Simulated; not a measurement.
The calculation used DFT PBE, scalar-relativistic, plane waves, PAW. All cells share a 420 eV cutoff and Γ-centred k meshes spaced at most about 0.3 Å⁻¹ (about 0.25 or finer for metals, 2π included). No spin polarisation.

The zero of energy is the elements' standard structures at the same level; no fitted shifts are applied.

All energies are static (0 K, no zero-point motion). For metals, differences of a few meV/atom aren't resolved. Spin–orbit coupling, which can matter for Ta, is left out.

The competitors are the elements and 12 reference phases of this chemical system (from databases or known types, among them Ta2Si, Ta3Si, Ta5Si3, TaSi2, TaTi, TaTi3, Ti3Si, Ti5Si), relaxed at the same level; other known phases may be missing.

**Question.** Propose a crystal containing Ta, Ti and Si that lies within 0.1 eV/atom of the hull of database phases or under it, and is metallic.

**Answer.** TaTi₃Si₈, space group C222 (No. 21), at -0.546 eV/atom against the elements, with no gap on its mesh. Ti on a site of symmetry 2 is surrounded by 4 Si at 2.56–2.57 Å, 6 Si at 2.73–2.82 Å, 2 Ta at 3.22 Å and 2 Ti at 3.22 Å; Ti on a site of symmetry 222 has 4 Si at 2.54 Å, 6 Si at 2.76–2.80 Å and 4 Ti at 3.22 Å; around Ta lie 4 Si at 2.60 Å, 6 Si at 2.76–2.80 Å and 4 Ti at 3.22 Å; Si on a site of symmetry 1 is surrounded by 3 Si at 2.52–2.65 Å, 1 Ti at 2.54 Å, 1 Ta at 2.60 Å, 3 Ti at 2.73–2.82 Å, 2 Si at 2.81–2.87 Å and 4 Si at 3.18–3.24 Å; 2 more sites not described.

```xyz
12
Lattice="2.4097 -4.1462 0.0000 2.4097 4.1462 0.0000 0.0000 0.0000 8.5831" Properties=species:S:1:pos:R:3 pbc="T T T"
Ti    1.2049    2.0731    6.4408
Ti    1.2049   -2.0731    2.1423
Ti    0.0000    0.0000    4.2915
Ta    2.4097    0.0000    0.0000
Si    1.1871    0.7488    2.1699
Si    3.6323    0.7488    6.4132
Si    3.6323   -0.7488    2.1699
Si    1.1871   -0.7488    6.4132
Si    2.4097    1.3442    4.2915
Si    2.4097   -2.7963    0.0000
Si    2.4097   -1.3442    4.2915
Si    2.4097    2.7963    0.0000
```

The lowest competing mixture:

```csv
phase,space group,source,share of atoms,ΔE_f (eV/atom)
TaSi2,P6_422 (No. 181),COD,0.2500,-0.479
TiSi2,Cmcm (No. 63),Materials Project,0.7500,-0.566
```

The candidate lies level with it within the noise. The candidate matches no cell in the subsets of the Crystallography Open Database and the Materials Project at hand. It holds Si–Si bonds in all directions (shortest 2.52 Å). The answer needn't be unique; the calculation gave this one.
